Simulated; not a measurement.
ZnSnO$_{3}$ in space group R3c (No. 161; Zn on 6a, Sn on 6a, O on 18b) at seven volumes, the unnamed program at the HSE06 level (PAW), shape and atoms relaxed at each. One row is withheld.

| V (Å³/atom) | P (GPa) | gap on the k-mesh (eV) |
|---|---|---|
| 10.215 | 22.21 | 3.93 |
| 10.551 | 13.64 | 3.69 |
| 10.888 | ? | ? |
| 11.225 | -0.06 | 3.19 |
| 11.562 | -5.44 | 2.95 |
| 11.898 | -9.95 | 2.71 |
| 12.235 | -13.59 | 2.47 |

Fit the shown pressures and predict the withheld one.

Third-order Birch–Murnaghan: P = (3/2)B₀(x^(7/2) − x^(5/2))[1 + (3/4)(B′ − 4)(x − 1)] with x = (V₀/V)^(2/3). Least squares on the six rows gives V₀ = 11.220 Å³/atom, B₀ = 191.9 GPa, B′ = 4.51. At V = 10.888, x = 1.0202 and P = 6.17 GPa. The run itself gave 6.26 GPa.

Do the same for the gap.

A parabola in y = ln(V/V₀) gives E_g = 3.20 + (-8.1)y + (-3)y² eV; at y = -0.0300 that is 3.44 eV. The run gave 3.44 eV.

Symmetry was held in the HSE06 relaxation. Spin–orbit coupling is left out wherever it is not named.

Potentials: the later of the program's two PAW sets.
